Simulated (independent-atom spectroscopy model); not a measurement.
Microprobe k-ratios of LaGe₂

Material: LaGe₂, density 6.445 g/cm³ (from a DFT-relaxed cell). k-ratios are calculated against notional pure-element standards by Monte Carlo with 8000 tracks; absorption is included, secondary fluorescence is not, and H to Be give no line.

Input settings:

```yaml
task: "epma"
elements: ["La", "Ge"]
counts: [1, 2]
density: 6.445   # g/cm^3
beam_energy: 20.0   # keV
take_off_angle: 40   # deg
```

Beam 20 keV at normal incidence, take-off angle 40°.

```
 line  mass share (%)  k-ratio  k / mass fraction  escaping fraction  mean depth (nm)
La Lα            48.9    0.462               0.94               0.89              390
Ge Lα            51.1    0.237               0.46               0.26              470
```

Run: 1.0 s of CPU time on 1 thread of Intel(R) Xeon(R) Processor @ 2.60GHz (shared host), peak memory 0.87 GiB. The time includes the standards where they had not yet been cached.
